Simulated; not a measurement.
```cif
data_Ga3N3
_chemical_formula_sum 'Ga3 N3'
_space_group_name_H-M_alt 'P6422'
_space_group_IT_number 181
_space_group_name_Hall 'P 64 2 (0 0 2)'
_cell_length_a 3.09703
_cell_length_b 3.09703
_cell_length_c 7.28450
_cell_angle_alpha 90.000
_cell_angle_beta 90.000
_cell_angle_gamma 120.000
loop_
_atom_site_label
_atom_site_type_symbol
_atom_site_symmetry_multiplicity
_atom_site_Wyckoff_symbol
_atom_site_fract_x
_atom_site_fract_y
_atom_site_fract_z
_atom_site_occupancy
Ga1 Ga 3 d 0.50000 0.00000 0.50000 1
N1 N 3 c 0.50000 0.00000 0.00000 1
```

Problem. List the strongest reflections for Ag Kα radiation (λ = 0.560885 Å).

Solution. Simulated powder pattern, Ag Kα, λ = 0.560885 Å (kinematic, ideal powder, no thermal factors, no anomalous dispersion; the 30 strongest lines at most, above 1 %, up to 2θ = 30°):

| 2θ (°) | I/Imax (%) | hkl |
|---|---|---|
| 12.00 | 23 | (1 0 -1 0) |
| 12.79 | 73 | (1 0 -1 1) |
| 13.26 | 25 | (0003) |
| 14.92 | 100 | (1 0 -1 2) |
| 17.93 | 7.8 | (1 0 -1 3) |
| 20.87 | 4.5 | (1 1 -2 0) |
| 21.34 | 19 | (1 1 -2 1) |
| 21.45 | 33 | (1 0 -1 4) |
| 22.70 | 28 | (1 1 -2 2) |
| 24.14 | 25 | (2 0 -2 0) |
| 24.81 | 3.0 | (1 1 -2 3) |
| 25.31 | 11 | (1 0 -1 5) |
| 26.71 | 5.9 | (0006) |
| 27.50 | 14 | (1 1 -2 4) |
| 27.64 | 19 | (2 0 -2 3) |
| 29.38 | 2.8 | (1 0 -1 6) |

The structure was relaxed: LDA, not spin-polarised, no dispersion term. The cell is a decorated prototype, which may or may not be a known phase. Worked out with spglib and pymatgen to 0.01 Å.
